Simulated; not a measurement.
Starting cell, RuSi (CsCl type):

```
RuSi
1.0
    5.78688     0.00000     0.00000
    2.89344     2.89344     0.00000
    0.00000     0.00000     2.89344
Si Ru
2 2
Cartesian
  7.23359   1.44672   1.44672
  4.34016   1.44672   1.44672
  0.00000   0.00000   0.00000
  2.89344   0.00000   0.00000
```

A phonon eigenvector at M = (0.5, 0.5, 0.0) is frozen into this cell: atom i moves by Q times the vector below, so Q is the largest atomic displacement, in Å. The cell is held. (q is in reciprocal vectors of the primitive cell; the cell shown is doubled to hold the pattern.)

| atom | x | y | z |
|---|---|---|---|
| Ru3 | 0.000 | 0.000 | -1.000 |
| Ru4 | 0.000 | 0.000 | 1.000 |

Atoms not listed stay in place.

The numbers are results of LDA (plane waves to 420 eV, PAW, scalar-relativistic), not measurements. k mesh 16×16×16 (Γ-centred), Fermi-Dirac smearing 0.05 eV. With partly filled bands, energies and forces of such displacements shift with the k mesh and the smearing. RuSi is run without spin polarisation. RuSi was relaxed with its symmetry unable to fall. This structure of RuSi comes from the Materials Project and wasn't matched to a measured cell, so whether it has been observed is unchecked; the measured ambient cells at hand have space group No. 198.

At one point of the scan the forces (eV/Å) are:

```json
[
 {"atom": "Si1", "Fx": "0.000", "Fy": "0.000", "Fz": "0.000"},
 {"atom": "Si2", "Fx": "0.000", "Fy": "0.000", "Fz": "0.000"},
 {"atom": "Ru3", "Fx": "0.000", "Fy": "0.000", "Fz": "-0.733"},
 {"atom": "Ru4", "Fx": "0.000", "Fy": "0.000", "Fz": "0.733"}
]
```

Q: Which point is it?
A) Q = -0.093 Å
B) Q = -0.280 Å
C) Q = -0.047 Å
D) Q = -0.187 Å

A: A, Q = -0.093 Å

(A displaced cell: forces are minus the slopes of the energy, force constants its curvatures, and phonons follow from these.)
